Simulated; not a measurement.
Relaxed ZrSi2 (C49 type, space group Cmcm):

```
ZrSi2
1.0
    1.84445    -7.43130     0.00000
    1.84445     7.43130     0.00000
    0.00000     0.00000     3.66690
Si Zr
4 2
Cartesian
  1.84445  -6.66282   2.75017
  1.84445   6.66282   0.91672
  1.84445   3.71856   2.75017
  1.84445  -3.71856   0.91672
  1.84445  -1.57331   2.75017
  1.84445   1.57331   0.91672
```

These are r2SCAN (plane waves to 500 eV, PAW, scalar-relativistic) values and carry that method's errors. k mesh 11×11×10 (Γ-centred), Fermi-Dirac smearing 0.05 eV. With partly filled bands, energies and forces of such displacements shift with the k mesh and the smearing. Relaxed ZrSi2 has the space group of a phase filed in the COD or a table of measured cells, and wasn't matched to it further. The PAW data are the program's earlier set. ZrSi2 is run without spin polarisation. ZrSi2 was relaxed with its symmetry unable to fall.

One atom of the cell was then moved (with its periodic images), all else fixed, and the forces (eV/Å) came out as:

```json
[
 {"atom": "Si1", "Fx": "0.000", "Fy": "-0.338", "Fz": "-0.694"},
 {"atom": "Si2", "Fx": "0.000", "Fy": "1.319", "Fz": "3.756"},
 {"atom": "Si3", "Fx": "0.000", "Fy": "-0.138", "Fz": "0.068"},
 {"atom": "Si4", "Fx": "0.000", "Fy": "-0.140", "Fz": "-0.047"},
 {"atom": "Zr5", "Fx": "0.000", "Fy": "-0.486", "Fz": "-2.927"},
 {"atom": "Zr6", "Fx": "0.000", "Fy": "-0.216", "Fz": "-0.156"}
]
```

Problem. Which atom was moved, and by which vector (Å)?

Solution. Si2, by (0.00, -0.25, -0.29), 0.38 Å in all.

(A displaced cell: forces are minus the slopes of the energy, force constants its curvatures, and phonons follow from these.)
